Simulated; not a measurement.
Input deck for the program, then the block of the output on the nuclei.

The cell is a Materials Project structure (computed, not necessarily an observed phase).

```yaml
crystal:
  lattice:
    - [15.237119, 0.0, 0.0]
    - [0.0, 6.543228, 0.0]
    - [0.0, 0.0, 6.170175]
  atoms:
    - { symbol: Al, position: [0.125355, 0.152686, 0.577138] }
    - { symbol: Al, position: [0.874645, 0.152686, 0.577138] }
    - { symbol: Al, position: [0.374645, 0.847314, 0.077138] }
    - { symbol: Al, position: [0.625355, 0.847314, 0.077138] }
    - { symbol: Al, position: [0.244629, 0.673923, 0.576292] }
    - { symbol: Al, position: [0.755371, 0.673923, 0.576292] }
    - { symbol: Al, position: [0.255371, 0.326077, 0.076292] }
    - { symbol: Al, position: [0.744629, 0.326077, 0.076292] }
    - { symbol: Zn, position: [0.5, 0.746324, 0.611086] }
    - { symbol: Zn, position: [0.0, 0.253676, 0.111086] }
    - { symbol: S, position: [0.370959, 0.816057, 0.446069] }
    - { symbol: S, position: [0.629041, 0.816057, 0.446069] }
    - { symbol: S, position: [0.129041, 0.183943, 0.946069] }
    - { symbol: S, position: [0.870959, 0.183943, 0.946069] }
    - { symbol: S, position: [0.126796, 0.834516, 0.462464] }
    - { symbol: S, position: [0.873204, 0.834516, 0.462464] }
    - { symbol: S, position: [0.373204, 0.165484, 0.962464] }
    - { symbol: S, position: [0.626796, 0.165484, 0.962464] }
    - { symbol: S, position: [0.242801, 0.341445, 0.450347] }
    - { symbol: S, position: [0.757199, 0.341445, 0.450347] }
    - { symbol: S, position: [0.257199, 0.658555, 0.950347] }
    - { symbol: S, position: [0.742801, 0.658555, 0.950347] }
    - { symbol: S, position: [0.5, 0.678627, 0.971094] }
    - { symbol: S, position: [0.0, 0.321373, 0.471094] }
kpoints:
  mp_grid: { grid: [2, 5, 5] }
scf:
  occupations: { method: fermi_dirac, width: 0.02 }
hamiltonian:
  xc: r2scan
  pseudopotentials: { kind: paw }
output:
  forces: true
  stress: true
  populations: true
  efg:
    quadrupole_moments_barn: { Al: 0.1466, Zn: 0.122, S: -0.0694 }
    contact_densities: true
```

```sh
dft run input.yaml --threads 1 --pin off --max-ram 2560MiB --backend cpu --events-out ev --progress --plain --runs-dir out
```

Of the output, the block on the nuclei alone is shown; the set-up, the SCF iterations, energies, forces and stress are cut. One atom of each set with nearly equal values is shown.

```
--- PAW observables at the nuclei: V_zz in 10²¹ V/m², potentials from the cell's mean, atoms counted from 1 ---
  atom   1  Al V_zz =    -2.166529   η = 0.0783   by run symmetry: allowed   C_q = -7.6799 MHz
            electrostatic potential = -1222.887746 V   contact ρ = 10064.725583 e/Å³
  atom   5  Al V_zz =    -2.191675   η = 0.1348   by run symmetry: allowed   C_q = -7.7690 MHz
            electrostatic potential = -1222.768689 V   contact ρ = 10064.682892 e/Å³
  atom   9  Zn V_zz =   +13.626911   η = 0.0540   by run symmetry: allowed   C_q = +40.1987 MHz
            electrostatic potential = -3937.885716 V   contact ρ = 166452.604416 e/Å³
  atom  11  S  V_zz =    -9.725017   η = 0.1746   by run symmetry: allowed   C_q = +16.3194 MHz
            electrostatic potential = -1628.813885 V   contact ρ = 19734.283659 e/Å³
  atom  15  S  V_zz =    -8.145532   η = 0.8290   by run symmetry: allowed   C_q = +13.6689 MHz
            electrostatic potential = -1629.896305 V   contact ρ = 19736.484586 e/Å³
  atom  19  S  V_zz =    -9.050760   η = 0.1018   by run symmetry: allowed   C_q = +15.1879 MHz
            electrostatic potential = -1628.811230 V   contact ρ = 19734.886102 e/Å³
  atom  23  S  V_zz =    -6.626510   η = 0.1172   by run symmetry: allowed   C_q = +11.1198 MHz
            electrostatic potential = -1628.775441 V   contact ρ = 19736.316974 e/Å³
```

Hardware: 1 thread of Arm Neoverse V1 (aarch64; 8 cores open to the job, memory cap 2.5 GiB, no GPU), a shared host with a load of 1.0 a core. Wall time 5.7 min, CPU time 5.7 min, peak memory 2 GiB.

With these PAW files V_zz is typically within 2 to 3 % of all-electron values, but misses above 10 % occur on Al, Zn.
